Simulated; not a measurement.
An input:

Input:
```yaml
crystal:
  lattice:
    - [4.2574822188, 0.0, 0.0]
    - [0.0, 4.2574822188, 0.0]
    - [0.0, 0.0, 4.2574822188]
  atoms:
    - { symbol: La, position: [0.0, 0.0, 0.0] }
    - { symbol: Rh, position: [0.0, 0.5, 0.5] }
    - { symbol: Rh, position: [0.5, 0.0, 0.5] }
    - { symbol: Rh, position: [0.5, 0.5, 0.0] }
    - { symbol: B, position: [0.5, 0.5, 0.5] }
kpoints:
  mp_grid: { grid: [10, 10, 10] }
  band_path:
    path:
      - [[0.0, 0.0, 0.0], [0.0, 0.5, 0.0], [0.5, 0.5, 0.0], [0.0, 0.0, 0.0], [0.5, 0.5, 0.5], [0.0, 0.5, 0.0]]  # Γ-X-M-Γ-R-X
      - [[0.5, 0.5, 0.5], [0.5, 0.5, 0.0]]  # R-M
    npoints: 18
hamiltonian:
  xc: r2scan
  pseudopotentials: { kind: paw }
scf:
  n_extra_bands: 10
  convergence: { dr2_threshold: 0.0000000001 }
  occupations: { method: gaussian, width: 0.05 }
checkpoint: { write: metal.run }
output:
  forces: true
  stress: true
  eigenvalues: true
  cutoff_correction: 700 eV
  dos:
    e_range: [-15.0, 12.0]
    de: 0.05
    nscf_kmesh: { grid: [15, 15, 15] }
    projected: { site_lists: { cell: [B, La, Rh] } }
```

Task: How many symmetry operations and irreducible k-points will the run report?

Result: 48 operations, 56 of 1000 k-points.

Task: With a cutoff of 500 eV, how many plane waves at Γ?

Result: 1935.

It took very roughly 60 core-seconds on shared server cores.

Space group Pm-3m (cubic perovskite). The workflow started from an entry of the Crystallography Open Database (COD). Its standing as an ambient phase is unchecked. The cell was relaxed with r²SCAN under the symmetry of its start; whether a distortion lowers the energy is not shown. No spin polarisation was allowed. Scalar-relativistic: spin–orbit coupling is off unless named, which matters more the heavier the elements.

Potentials: the later of the program's two PAW sets.

The program is a plane-wave DFT code.
